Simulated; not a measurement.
Relaxed-ion elastic tensor of TiPbO3 in space group P4mm (No. 99; Ti on 1b, Pb on 1a, O on 1b, O on 2c) in GPa (Voigt order), plane-wave PAW r²SCAN; density 7.60 g/cm³, 13.24 Å³ per atom.

|  | 1 | 2 | 3 | 4 | 5 | 6 |
|---|---|---|---|---|---|---|
| 1 | 220 | 100 | 65.1 | 0.0 | 0.0 | 0.0 |
| 2 | 100 | 220 | 65.1 | 0.0 | 0.0 | 0.0 |
| 3 | 65.1 | 65.1 | 45.8 | 0.0 | 0.0 | 0.0 |
| 4 | 0.0 | 0.0 | 0.0 | 51.3 | 0.0 | 0.0 |
| 5 | 0.0 | 0.0 | 0.0 | 0.0 | 51.3 | 0.0 |
| 6 | 0.0 | 0.0 | 0.0 | 0.0 | 0.0 | 103 |

Problem. Is the crystal mechanically stable?

Solution. Yes: the smallest eigenvalue of C is 17.8 GPa.

Problem. Work out the Voigt, Reuss and Hill averages.

Solution. K_V = 105, K_R = 40.8, K_H = 73.0; G_V = 58.1, G_R = 29.8, G_H = 44.0 GPa.

Problem. Give Young's modulus, Poisson's ratio, Pugh's ratio and the universal anisotropy index.

Solution. E = 9KG/(3K + G) = 110 GPa; ν = 0.25; K/G = 1.66 (near the Pugh limit of 1.75, no verdict); A_U = 5G_V/G_R + K_V/K_R − 6 = 6.31.

Problem. Estimate the sound speeds and the Debye temperature.

Solution. v_l = √((K + 4G/3)/ρ) = 4160 m/s, v_t = √(G/ρ) = 2410 m/s, mean 2670 m/s; Θ = (h/k)(3n/4πV)^(1/3) v_m = 336 K.

Problem. Solve the Christoffel equation for the three sound speeds along x, y, z.

Solution. Eigenvalues of C_ijkl n_j n_l equal ρv² (piezoelectric stiffening left out). In km/s, slowest first: x 2.60, 3.68, 5.38; y 2.60, 3.68, 5.38; z 2.45, 2.60, 2.60.

Problem. How much does each axis shrink under pressure?

Solution. Linear compressibilities β_i = Σ_j S_ij (j = 1 to 3): x -3.1, y -3.1, z 31 per TPa.

Its axis ratio c/a = 1.17 departs by over 6 % from that of the usual cell of this phase: another minimum, or an error of the functional. The r²SCAN relaxation kept the symmetry of its start; phonons on a q-mesh show no instability. The run is not spin-polarised. Spin–orbit coupling is left out wherever it is not named.

Potentials: the later of the program's two PAW sets.
